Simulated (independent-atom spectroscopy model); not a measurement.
# Angle-resolved photoemission from 1.4 nm HfO₂ on InP

Model calculation of the angle-resolved photoelectron peak ratio of a uniform film on a substrate, with effective attenuation lengths from TPP-2M inelastic mean free paths (nominal band gaps) corrected for elastic scattering by the single-scattering albedo, Dirac-Hartree-Slater cross sections, magic-angle geometry in the dipole approximation. Angles are from the surface normal. Film HfO₂ (9.26 g/cm³) on InP (4.81 g/cm³), photon energy 1486.7 eV, peaks Hf 4d5/2 (film) and In 3d5/2 (substrate).

Attenuation lengths: 1.69 nm for the film peak in the film, 1.44 nm for the substrate peak in the film and 1.98 nm in the substrate.

The ratio is R = R∞·[1 − exp(−d/(L_f cos θ))]/exp(−d/(L_s cos θ)), with L_f and L_s the first two lengths and R∞ = 0.7684 the ratio of the bulk signals, which holds the third.

```tsv
emission angle (°)	film/substrate ratio
0	1.15
10	1.18
20	1.27
30	1.46
40	1.81
45	2.11
50	2.54
55	3.22
```
